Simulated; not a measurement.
## Bi2PIO4, settings compared

Input:

```yaml
crystal:
  lattice:
    - [3.878838, 0.0, 0.0]
    - [0.0, 3.878838, 0.0]
    - [0.0, 0.0, 9.557457]
  atoms:
    - { symbol: I, position: [0.0, 0.0, 0.5] }
    - { symbol: P, position: [0.0, 0.0, 0.0] }
    - { symbol: Bi, position: [0.5, 0.5, 0.7429] }
    - { symbol: Bi, position: [0.5, 0.5, 0.2571] }
    - { symbol: O, position: [0.5, 0.0, 0.862] }
    - { symbol: O, position: [0.0, 0.5, 0.862] }
    - { symbol: O, position: [0.5, 0.0, 0.138] }
    - { symbol: O, position: [0.0, 0.5, 0.138] }
  symmetry: { tolerance: 0.0003 }
kpoints:
  mp_grid: { grid: [5, 5, 2], shift: [0, 0, 0] }
magnetization:
  spin_polarized: false
scf:
  occupations: { method: fermi_dirac }
hamiltonian:
  pseudopotentials: { kind: paw }
  xc: r2scan
total_charge: -1
basis:
  ecutwfc: 500
output:
  forces: true
  stress: true
  eigenvalues: true
```

The command:

```bash
dft run input.yaml --threads 1 --pin off --max-ram 2560MiB --backend cpu --events-out ev --progress --plain --runs-dir out
```

Origin of the cell: a known structure type with other elements, at an estimated volume, so it need not be a known compound.

The smearing width isn't typed, so it takes its default of 0.1 eV.

Output of this run (shortened):

```
Pseudopotentials: kind: paw
Pseudopotential: I, paw, valence charge 17, recommended cutoff 500 eV (meta_gga), I.paw
Pseudopotential: P, paw, valence charge 5, recommended cutoff 500 eV (meta_gga), P.paw
Pseudopotential: Bi, paw, valence charge 15, recommended cutoff 500 eV (meta_gga), Bi.paw
Pseudopotential: O, paw, valence charge 6, recommended cutoff 500 eV (meta_gga), O.paw
Functional definition: r2SCAN
  exchange = r2scan_x(k0 = k0, k1 = k1, a1 = a1)
  correlation = r2scan_c
Crystal: 8 atoms, lattice volume = 143.796 Å³
Basis set: ecut = 500 eV, 3603 PW (Γ), exchange–correlation on 120×120×288 points (64 copies of the dense FFT grid, shifted against one another)
Bands: 47, of which v1, the nominal top of the filled ones, is band 39 counted from 1 (38 counted from 0)
[… 15 lines left out …]
Initial density: superposition of atomic densities (neutral atoms scaled as one to the charged cell's electrons: chi_scale 0, normalization atom), corrected by the library's trained network
Functional: x = r2scan, c = r2scan; τ floored in thin density (d = 2e-4 eV/Å³)
SCF iter   1: F=—  HF=-35368.902702 eV  Δρ=3.08e-2  dr2=1.65e0  dr2_τ=8.13e-2
SCF iter   2: F=—  HF=-35368.687354 eV  Δρ=1.89e-2  dr2=5.07e-1  dr2_τ=3.77e-2  defer=1
SCF iter   3: F=—  HF=-35368.493775 eV  Δρ=2.87e-3  dr2=2.94e-2  dr2_τ=3.00e-4
SCF iter   4: F=—  HF=-35368.489692 eV  Δρ=1.36e-3  dr2=4.12e-3  dr2_τ=1.55e-4
SCF iter   5: F=—  HF=-35368.488613 eV  Δρ=2.85e-4  dr2=1.32e-4  dr2_τ=6.57e-6
SCF iter   6: F=—  HF=-35368.488617 eV  Δρ=8.26e-5  dr2=3.60e-5  dr2_τ=4.92e-7
SCF iter   7: F=—  HF=-35368.488613 eV  Δρ=3.23e-5  dr2=1.77e-6  dr2_τ=1.60e-7
SCF iter   8: F=—  HF=-35368.488613 eV  Δρ=8.19e-6  dr2=1.01e-7  dr2_τ=8.75e-9
SCF iter   9: F=-35368.488613 eV  HF=-35368.488613 eV  Δρ=2.91e-6  dr2=1.05e-8  dr2_τ=1.24e-9
SCF 1 converged in 9 iterations: F = -35368.488613 eV  dr2 = 1.05e-8
SCF converged after 9 iterations
Free energy (F): -35368.488613 eV
Harris-Foulkes:  -35368.488613 eV  (|F-HF|=7.34e-9)
Internal energy: -35368.420499 eV  (E = F + TS)
E sigma→0 (E₀):  -35368.454556 eV
Entropy (-TS):   -0.068115 eV (-8.514 meV/atom)
Fermi energy:    11.038495 eV
--- Per-component energies (eV) ---
  E_band       = -572.853918
  E_kinetic    = 1567.163779
  E_local      = -6131.780916  (includes V_loc(G=0)·N_el)
  E_nonlocal   = 1266.501753
  E_hartree    = 2394.404481
  E_xc         = -760.151782
  E_vxc        = -948.788518  (∫ρ·V_xc dr)
  E_paw        = -27431.778260  (= ΣΔE_a)
  E_vpaw       = -1175.163950  (= ΣTr[D̂ρ^β])
  E_aug_tail   = 0.003735  (compensation charges beyond the density's cutoff)
  E_vtau       = 60.401565  (kinetic-family band-sum trace: ∫τ·v_τ [+ j·A + Jᵃ·Aᵃ] dr)
  E_ewald      = -6274.388831
  E_core_change = 1.605542  (= ΣΔE_core)
  E_smearing   = -0.068115  (= −TS)
  E_deformation_potential = -14.770588  (in the stress; not in F)
  Σ components = -35368.488613   (vs F -35368.488613, Δ=0.00e0)
--- Forces (eV/Å), atoms counted from 1 ---
[… 3 lines left out …]
  atom   4  Bi     0.000000     0.000000    -0.857890
  atom   5  O     -0.000000     0.000000    -0.284770
  atom   6  O      0.000000     0.000000    -0.284770
  atom   7  O     -0.000000     0.000000     0.284770
  atom   8  O      0.000000     0.000000     0.284770
  max |Σ_I F_I| component: 0.0 eV/Å
--- Stress (GPa, compression-positive) ---
       -0.801102       0.000000       0.000000
        0.000000      -0.801102       0.000000
        0.000000       0.000000      -0.944470
  P = ⅓ Tr σ = -0.8489 GPa (-8.489 kbar)
```

The same input was run again with these changes:

1. `basis.ecutrho_ratio` default → 12; `kpoints.mp_grid.grid` [5, 5, 2] → [3, 3, 1]
2. `scf.occupations.method` fermi_dirac → gaussian; `scf.occupations.width` default → 0.005; `hamiltonian.pseudopotentials` { kind: paw } → { kind: nc, accuracy: standard }
3. `accuracy` default → low; `kpoints.mp_grid.shift` [0, 0, 0] → [0.5, 0.5, 0.5]
4. `scf.n_extra_bands` default → 0; `scf.occupations` { method: fermi_dirac } → { method: fermi_dirac, width: 0.3 }; `scf.max_iter` default → 50

| run | end | SCF iterations | P (GPa) | max force component (eV/Å) | moment (μB) | ΔE(σ→0) (meV/atom) |
| --- | --- | --- | --- | --- | --- | --- |
| base | converged | 9 | – | 0.858 | – | 0 |
| 1 | converged | 9 | – | 1.173 | – | -26.27 |
| 2 | converged | 9 | – | 0.633 | – | – |
| 3 | converged | 8 | – | 1.131 | – | 8.53 |
| 4 | input refused | 0 | – | – | – | – |

Energies are compared only where functional, datasets, charge and starting cell are the same.

Not properties of the system: run 1 (too coarse or loose: `kpoints.mp_grid.grid` = [3, 3, 1]), run 3 (too coarse or loose: `accuracy` = low).

Caveats of the base run: charged cell with a uniform background, whose pressure depends on convention; no moments, though an odd count or open d shells may carry them; no spin-orbit coupling, though heavy elements are present; the k mesh is coarse if the cell is a metal.

Run 2: the cutoff lies below the datasets' advice; the norm-conserving files were made for PBE, not for this functional.

The base run ran for 7.9 s of wall time on 1 CPU thread(s) of a shared host, from the program's own first density.
